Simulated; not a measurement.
ZnF2 (rutile, P4_2/mnm) at seven volumes, LDA in a plane-wave PAW code, shape and atoms relaxed at each. One row is withheld.

```json
[
 {"V (Å³/atom)": "10.042", "P (GPa)": "15.20", "gap on the k-mesh (eV)": "3.59"},
 {"V (Å³/atom)": "10.373", "P (GPa)": "9.22", "gap on the k-mesh (eV)": "3.53"},
 {"V (Å³/atom)": "10.704", "P (GPa)": "4.19", "gap on the k-mesh (eV)": "3.49"},
 {"V (Å³/atom)": "11.035", "P (GPa)": "-0.02", "gap on the k-mesh (eV)": "3.45"},
 {"V (Å³/atom)": "11.366", "P (GPa)": "-3.50", "gap on the k-mesh (eV)": "3.44"},
 {"V (Å³/atom)": "11.697", "P (GPa)": "?", "gap on the k-mesh (eV)": "?"},
 {"V (Å³/atom)": "12.028", "P (GPa)": "-8.49", "gap on the k-mesh (eV)": "3.41"}
]
```

**Question.** Fit the shown pressures and predict the withheld one.

**Answer.** P = (3/2)B₀(x^(7/2) − x^(5/2))[1 + (3/4)(B′ − 4)(x − 1)] with x = (V₀/V)^(2/3). Least squares on the six rows gives V₀ = 11.035 Å³/atom, B₀ = 125 GPa, B′ = 5.43. At V = 11.697, x = 0.9619 and P = -6.22 GPa. The run itself gave -6.32 GPa.

**Question.** Do the same for the gap.

**Answer.** A parabola in y = ln(V/V₀) gives E_g = 3.46 + (-0.9)y + (5)y² eV; at y = 0.0583 that is 3.42 eV. The run gave 3.44 eV.

Symmetry was held in the LDA relaxation.

Potentials: the later of the program's two PAW sets.
